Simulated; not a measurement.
**Settings compared: LuSb2**

Run with:

```bash
dft run input.yaml --threads 1 --pin off --max-ram 2560MiB --backend cpu --events-out ev --progress --plain --runs-dir out
```

Input:

```yaml
crystal:
  lattice:
    - [0.0, 4.323497, 4.323497]
    - [4.323497, 0.0, 4.323497]
    - [4.323497, 4.323497, 0.0]
  atoms:
    - { symbol: Lu, position: [0.0, 0.0, 0.0] }
    - { symbol: Lu, position: [0.25, 0.25, 0.25] }
    - { symbol: Sb, position: [0.625, 0.625, 0.625] }
    - { symbol: Sb, position: [0.125, 0.625, 0.625] }
    - { symbol: Sb, position: [0.625, 0.625, 0.125] }
    - { symbol: Sb, position: [0.625, 0.125, 0.625] }
  symmetry: { tolerance: 0.0003 }
kpoints:
  mp_grid: { grid: [4, 4, 4], shift: [0, 0, 0] }
magnetization:
  spin_polarized: false
scf:
  occupations: { method: fermi_dirac }
hamiltonian:
  pseudopotentials: { kind: paw }
  xc: pbesol
basis:
  ecutwfc: 420
output:
  forces: true
  stress: true
  eigenvalues: true
relax:
  max_steps: 40
  cell: {}
```

Origin of the cell: a known structure type with other elements, at an estimated volume, so it need not be a known compound.

The smearing width isn't typed, so it takes its default of 0.1 eV.

Output of this run (shortened):

```
Pseudopotentials: kind: paw
Pseudopotential: Lu, paw, valence charge 25, recommended cutoff 420 eV (normal), Lu.paw
Pseudopotential: Sb, paw, valence charge 15, recommended cutoff 420 eV (normal), Sb.paw
Functional definition: PBEsol
  exchange = pbesol_x
  correlation = pbesol_c
Crystal: 6 atoms, lattice volume = 161.635 Å³
Basis set: ecut = 420 eV, 3143 PW (Γ), exchange–correlation on 90×90×90 points (8 copies of the dense FFT grid, shifted against one another)
Bands: 66, of which v1, the nominal top of the filled ones, is band 55 counted from 1 (54 counted from 0)
Symmetry: 48 space group operations
Space group: Fd-3m (ITA 227), of the structure as read, at distance tolerance 1.6e-3 Å
k-points: 8 of 64
[… 4 lines left out …]
Initial density: superposition of atomic densities (neutral atoms: chi_scale 0, normalization atom), corrected by the library's trained network
Functional: x = pbesol(κ = 0.804, μ = 0.123457), c = pbesol(β = 0.046)
SCF iter   1: F=—  HF=-54855.760724 eV  Δρ=3.33e-3  dr2=1.84e-2  defer=1
SCF iter   2: F=—  HF=-54855.760018 eV  Δρ=1.95e-3  dr2=7.90e-3
SCF iter   3: F=—  HF=-54855.759077 eV  Δρ=3.92e-4  dr2=2.79e-4
SCF iter   4: F=—  HF=-54855.759073 eV  Δρ=2.79e-4  dr2=1.74e-4
SCF iter   5: F=—  HF=-54855.758909 eV  Δρ=8.67e-5  dr2=1.32e-5
SCF iter   6: F=—  HF=-54855.758986 eV  Δρ=3.93e-5  dr2=1.77e-6
SCF iter   7: F=—  HF=-54855.758985 eV  Δρ=8.77e-6  dr2=1.34e-7
SCF iter   8: F=-54855.758985 eV  HF=-54855.758985 eV  Δρ=3.92e-6  dr2=2.74e-8
relax step   1: F+E_penalty+E_count = -54855.758985 eV  Δ(F+E_penalty+E_count) = +0.000e0 eV  max|allowed force component| = 6.168e-18 eV/Å  Δτ_max = 0.0000 Å  P = +0.555 GPa  Ω = 161.635 Å³ […]
relax step   2: F+E_penalty+E_count = -54855.759981 eV  Δ(F+E_penalty+E_count) = -9.963e-4 eV  max|allowed force component| = 2.236e-17 eV/Å  Δτ_max = 0.0000 Å  P = -0.320 GPa  Ω = 163.863 Å³ […]
relax step   3: F+E_penalty+E_count = -54855.761025 eV  Δ(F+E_penalty+E_count) = -1.043e-3 eV  max|allowed force component| = 3.161e-17 eV/Å  Δτ_max = 0.0000 Å  P = -0.005 GPa  Ω = 163.042 Å³ […]
relax step   4: F+E_penalty+E_count = -54855.761237 eV  Δ(F+E_penalty+E_count) = -2.123e-4 eV  max|allowed force component| = 2.853e-17 eV/Å  Δτ_max = 0.0000 Å  P = -0.004 GPa  Ω = 163.042 Å³  stress off target by 4.22e-3 GPa […]
SCF 4 converged in 6 iterations: F = -54855.761237 eV  dr2 = 1.82e-11
basis re-selected at this cell: Δ(F+E_penalty+E_count) = -2.123e-4 eV, ΔP = +0.000 GPa vs the last step (what re-selecting the basis moved, of the pressure what is left beyond the Pulay corre […]
SCF converged after 6 iterations
Free energy (F): -54855.761237 eV
Harris-Foulkes:  -54855.761237 eV  (|F-HF|=3.64e-11)
Internal energy: -54855.598263 eV  (E = F + TS)
E sigma→0 (E₀):  -54855.679750 eV
Entropy (-TS):   -0.162974 eV (-27.162 meV/atom)
Fermi energy:    13.202491 eV
--- Per-component energies (eV) ---
  E_band       = -602.024128
  E_kinetic    = 1662.796680
  E_local      = -19643.112985  (includes V_loc(G=0)·N_el)
  E_nonlocal   = 2622.643933
  E_hartree    = 8465.000431
  E_xc         = -983.170977
  E_vxc        = -901.647163  (∫ρ·V_xc dr)
  E_paw        = -32507.531081  (= ΣΔE_a)
  E_vpaw       = -1272.705861  (= ΣTr[D̂ρ^β])
  E_aug_tail   = 0.000061  (compensation charges beyond the density's cutoff)
  E_ewald      = -14475.936089
  E_core_change = 3.711763  (= ΣΔE_core)
  E_smearing   = -0.162974  (= −TS)
  Σ components = -54855.761237   (vs F -54855.761237, Δ=0.00e0)
--- Forces (eV/Å), atoms counted from 1 ---
  atom   1  Lu     0.000000     0.000000     0.000000
  atom   2  Lu    -0.000000    -0.000000    -0.000000
  atom   3  Sb     0.000000    -0.000000    -0.000000
  atom   4  Sb     0.000000    -0.000000    -0.000000
  atom   5  Sb     0.000000    -0.000000     0.000000
  atom   6  Sb     0.000000    -0.000000    -0.000000
  max |Σ_I F_I| component: 1.16e-17 eV/Å
--- Stress (GPa, compression-positive) ---
       -0.004220       0.000000       0.000000
        0.000000      -0.004220       0.000000
        0.000000       0.000000      -0.004220
  P = ⅓ Tr σ = -0.0042 GPa (-0.042 kbar)
--- Relaxed structure (3 steps of the walk, 3 accepted, 1 SCFs on fresh bases) ---
  F+E_penalty+E_count = -54855.761237 eV   max|allowed force component| = 2.853e-17 eV/Å   (the final SCF, on the basis selected at the relaxed cell)
  cell:  # Å, volume = 163.0423 Å³
    - [0.0, 4.336008, 4.336008]
    - [4.336008, 0.0, 4.336008]
    - [4.336008, 4.336008, 0.0]
  atoms:
    - { symbol: Lu, position: [0.0, 0.0, 0.0] }
    - { symbol: Lu, position: [0.25, 0.25, 0.25] }
    - { symbol: Sb, position: [0.625, 0.625, 0.625] }
    - { symbol: Sb, position: [0.125000, 0.625, 0.625] }
    - { symbol: Sb, position: [0.625, 0.625, 0.125000] }
    - { symbol: Sb, position: [0.625, 0.125000, 0.625] }
```

The same input was run again with these changes:

1. `scf.initial_density.chi_scale` default → 0.1
2. `accuracy` default → high
3. `scf.convergence.dr2_threshold` default → 1.0e-11; `scf.occupations.method` fermi_dirac → gaussian; `scf.occupations.width` default → 0.1; `basis.ecutwfc` 420 → "40.4 Ry"

```json
{"run": "base", "end": "converged", "SCF iterations": "28", "volume (Å³/atom)": "27.17", "max force component (eV/Å)": "0.000", "moment (μB)": "–", "ΔE(σ→0) (meV/atom)": "0"}
{"run": "1", "end": "converged", "SCF iterations": "30", "volume (Å³/atom)": "27.17", "max force component (eV/Å)": "0.000", "moment (μB)": "–", "ΔE(σ→0) (meV/atom)": "0.00"}
{"run": "2", "end": "converged", "SCF iterations": "28", "volume (Å³/atom)": "27.17", "max force component (eV/Å)": "0.000", "moment (μB)": "–", "ΔE(σ→0) (meV/atom)": "0.00"}
{"run": "3", "end": "converged", "SCF iterations": "36", "volume (Å³/atom)": "27.22", "max force component (eV/Å)": "0.000", "moment (μB)": "–", "ΔE(σ→0) (meV/atom)": "0.49"}
```

Energies are compared only where functional, datasets, charge and starting cell are the same.

Caveats of the base run: no spin-orbit coupling, though heavy elements are present; the k mesh is coarse if the cell is a metal; the relaxation held the start's symmetry, so the end may be a saddle point.

The base run ran for 30 s on 1 thread of Arm Neoverse V2 (shared host), peak memory 0.47 GiB, from the program's own first density.
